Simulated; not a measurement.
An input:

Input:
```yaml
crystal:
  lattice:
    - [3.8022795287, 0.0, 0.0]
    - [0.0, 3.8022795287, 0.0]
    - [0.0, 0.0, 4.6813062554]
  atoms:
    - { symbol: C, position: [0.9242858774, 0.0757141226, 0.75] }
    - { symbol: C, position: [0.4242858774, 0.4242858774, 0.0] }
    - { symbol: C, position: [0.0757141226, 0.9242858774, 0.25] }
    - { symbol: C, position: [0.5757141226, 0.5757141226, 0.5] }
    - { symbol: C, position: [0.6208669206, 0.1667031806, 0.5335926755] }
    - { symbol: C, position: [0.3332968194, 0.1208669206, 0.7835926755] }
    - { symbol: C, position: [0.3791330794, 0.8332968194, 0.0335926755] }
    - { symbol: C, position: [0.6667031806, 0.8791330794, 0.2835926755] }
    - { symbol: C, position: [0.1208669206, 0.3332968194, 0.2164073245] }
    - { symbol: C, position: [0.8332968194, 0.3791330794, 0.9664073245] }
    - { symbol: C, position: [0.8791330794, 0.6667031806, 0.7164073245] }
    - { symbol: C, position: [0.1667031806, 0.6208669206, 0.4664073245] }
kpoints:
  mp_grid: { grid: [7, 7, 6] }
  band_path:
    path:
      - [[0.0, 0.0, 0.0], [0.0, 0.5, 0.0], [0.5, 0.5, 0.0], [0.0, 0.0, 0.0], [0.0, 0.0, 0.5], [0.0, 0.5, 0.5], [0.5, 0.5, 0.5], [0.0, 0.0, 0.5]]  # Γ-X-M-Γ-Z-R-A-Z
      - [[0.0, 0.5, 0.0], [0.0, 0.5, 0.5]]  # X-R
      - [[0.5, 0.5, 0.0], [0.5, 0.5, 0.5]]  # M-A
      - [VBM, CBM]
    npoints: 12
basis: { xc_grid: 2 }
hamiltonian:
  xc: pbe
  pseudopotentials: { paw: { folder: ./paw }, kind: paw }
scf:
  n_extra_bands: 24
  convergence: { dr2_threshold: 0.0000000001 }
  occupations: { method: fixed }
checkpoint: { write: static.run }
output:
  forces: true
  stress: true
  eigenvalues: true
  cutoff_correction: 700 eV
  dos:
    e_range: [-15.0, 12.0]
    de: 0.05
    nscf_kmesh: { grid: [11, 11, 9] }
    projected: { site_lists: { cell: [C] } }
```

Problem. How many symmetry operations and irreducible k-points will the run report?

Solution. 8 operations, 40 of 294 k-points.

Problem. With a cutoff of 420 eV, how many plane waves at Γ?

Solution. 1311.

It took around 2.6 core-minutes (rough) on shared server cores.

Space group P4_12_12. The start of the workflow was typed in or built on a structure type; neither database checked (COD, Materials Project) lists it. It is not the phase usual at ambient conditions (space group No. 194, 227). The cell was relaxed with PBE under the symmetry of its start; its stability against distortions is not shown here. The volume moved by 26 % from the start of the relaxation.

Potentials: the earlier of the program's two PAW sets.

The program is a plane-wave DFT code.
